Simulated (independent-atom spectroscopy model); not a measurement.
Calculated thin-foil intensities (RBEB ionisation, xraylib yields and rates) for an ideal detector. Only a fixed set of main lines is modelled (Kα, Kβ; from Sc Lℓ, Lη, Lα, Lβ1-4,6,15, Lγ1-3; from Gd Mα and Mβ, which are rough), and Siegbahn partners within 80 eV are merged at their weighted mean. Lines under 0.5 % are left out. Conditions: 200 keV beam, spectrum up to 10 keV.

Q: Every element of the compound shows at least one peak. Which elements are present, and in what ratio?

```
energy (keV)  relative intensity
       0.392                 6.4
       0.678                 2.1
       0.693                0.55
       0.776                23.7
       0.791                 6.8
       0.866                 1.3
       1.709               100.0
       1.766                31.3
       6.925                28.5
       7.173                 2.5
       7.649                 3.9
       8.140                55.1
       8.428                0.62
       9.213                 4.4
       9.316                0.61
       9.343                23.2
       9.488                 5.5
       9.651                 9.7
```

In this model the signal per atom, relative to the largest, is 0.254 for the peak at 0.392, 0.570 for the peak at 6.925, 1.00 for the peak at 1.709.

A: Ta₄Co₂N. Assignments: 0.392 N Kα1,2, 0.678 Co Lℓ, 0.693 Co Lη, 0.776 Co Lα1,2, 0.791 Co Lβ1, 0.866 Co Lβ3,4, 1.709 Ta Mα1,2, 1.766 Ta Mβ, 6.925 Co Kα1,2, 7.173 Ta Lℓ, 7.649 Co Kβ1,3, 8.140 Ta Lα1,2, 8.428 Ta Lη, 9.213 Ta Lβ4, 9.316 Ta Lβ6, 9.343 Ta Lβ1, 9.488 Ta Lβ3, 9.651 Ta Lβ2,15. Intensity over signal per atom gives N 6.4/0.254 ≈ 25, Co 28.5/0.570 ≈ 50, Ta 100.0/1.00 ≈ 100, in the ratio 1 : 2 : 4.
